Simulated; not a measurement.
Clean, relaxed (001) surface of Si2Mo, space group I4/mmm (No. 139) (top face towards +c; atoms held fixed, by place in the list: 1, 2, 3):

```xyz
6
Lattice="3.1901 0.0000 0.0000 0.0000 3.1901 0.0000 0.0000 0.0000 23.4908" Properties=species:S:1:pos:R:3 pbc="T T T"
Si    0.0000    0.0000    8.5000
Mo    1.5950    1.5950    9.7901
Si    0.0000    0.0000   11.0801
Si    1.5950    1.5950   12.3381
Mo    0.0000    0.0000   13.6431
Si    1.5950    1.5950   14.8378
```

The calculation used DFT PBEsol, scalar-relativistic, plane waves, PAW. Settings: cutoff 420 eV, Γ-centred mesh 9×9×1 on the computed 6-atom cell, Gaussian smearing of 0.10 eV; no spin polarisation. The cell repeats along c with a dipole correction in the vacuum.

OH is adsorbed on the top face, one adsorbate per 10.2 Å², and relaxed from 3 starting sites (fractions of a and b). The adsorption energy is E(slab + adsorbate) − E(slab) − E(free adsorbate, spin-polarised where open-shell). Heights count from the highest slab atom after relaxation. Δφ is the top face's. Δp counts per cell along +c. Bonded neighbours lie within 1.25 times the sum of covalent radii (1.35 for H) and, on that scale, within 12 % of the closest. With the adsorbate the cell is lengthened along c to keep the vacuum.

| start | ends at | E_ads (eV) | height (Å) | shortest contact | Δφ (eV) | Δp (e·Å) | whole? |
| --- | --- | --- | --- | --- | --- | --- | --- |
| top (Si) at (0.50, 0.50) | (0.48, 0.50), 1 bonded neighbour (Si) | -4.68 | 1.67 | O–Si 1.67 Å | -0.28 | +0.009 | yes |
| bridge (Si-Si) at (0.00, 0.50) | (0.50, 0.48), 1 bonded neighbour (Si) | -4.68 | 1.67 | O–Si 1.67 Å | -0.27 | +0.008 | yes |
| hollow (over Mo) at (0.00, 0.00) | (0.50, 0.48), 1 bonded neighbour (Si) | -4.68 | 1.67 | O–Si 1.67 Å | -0.27 | +0.008 | yes |


Each end is the local minimum or symmetric point that its start leads to. The slab is only 6.5 Å thick, so the energies aren't converged with thickness.

For at least one of the starts the bottom face's work function also shifts by over 0.1 eV: the slab is too thin to screen the adsorbate, so the work functions aren't converged with thickness.

Spin polarisation was left out, and a magnetic state may lie lower.

Wall times, where recorded: PBEsol relaxation (5 runs, 2 to 8 atoms), 18 s to 9.4 min each on 1 to 2 threads; PBEsol cell relaxation (3 atoms), 3.2 min on one thread. They ran on various AMD EPYC, Arm Neoverse and Intel Xeon processors (where recorded). Launch command of the longest: `dft run input.yaml --threads 2 --pin off --max-ram 5120MiB --backend cpu --events-out ev --progress --plain --runs-dir out`. The times give a sense of scale, and aren't a controlled comparison. Some hosts were shared with other jobs. The program was a development build.
